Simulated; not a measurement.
Consider the following.

ZnS:
```cif
data_SZn
_chemical_formula_sum 'Zn1 S1'
_space_group_name_H-M_alt 'P 1'
_space_group_IT_number 1
_cell_length_a 3.51178
_cell_length_b 3.51178
_cell_length_c 3.51178
_cell_angle_alpha 60.000
_cell_angle_beta 60.000
_cell_angle_gamma 60.000
loop_
_space_group_symop_operation_xyz
  'x, y, z'
loop_
_atom_site_label
_atom_site_type_symbol
_atom_site_fract_x
_atom_site_fract_y
_atom_site_fract_z
_atom_site_occupancy
Zn1 Zn 0.00000 0.00000 0.00000 1
S1 S 0.50000 0.50000 0.50000 1
```

This is the LDA-relaxed structure.

**Question.** All from plane-wave PAW LDA, unless another level is named. Give the Poisson's ratio.

**Answer.** 0.28.

**Question.** What about the elastic constants (relaxed ions, GPa)?

**Answer.** C11 = 175, C12 = 74.1, C44 = 58.1.

Space group Fm-3m (rock salt). This is a known high-pressure phase of the composition, computed here at zero pressure and temperature. Symmetry was held in the LDA relaxation. At this level the phase is dynamically unstable (imaginary phonons). As this level gives no gap, shear constants depend on the k-mesh and smearing (Fermi–Dirac, 0.1 eV here).

Potentials: the later of the program's two PAW sets.
